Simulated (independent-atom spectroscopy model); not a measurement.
Simulated ion backscattering from a thin film (Rutherford cross sections with L'Ecuyer screening, mean atomic weights, no energy loss or resonances); ideal resolution, and atoms about as light as the ion give no peak. Conditions: 2 MeV ⁴He ions, scattering angle 170°.

Question: Which composition gives this spectrum?

```
energy (keV)  relative intensity
        1700                10.5
        1841               100.0
```

In this model the signal per atom, relative to the largest, is 0.314 for the peak at 1700, 1.00 for the peak at 1841.

A. TcIr₃
B. Tc₃Ir
C. Tc₂Ir
D. TcIr

Answer: A. Assignments: 1700 Tc, 1841 Ir. Intensity over signal per atom gives Tc 10.5/0.314 ≈ 33, Ir 100.0/1.00 ≈ 100, in the ratio 1 : 3.
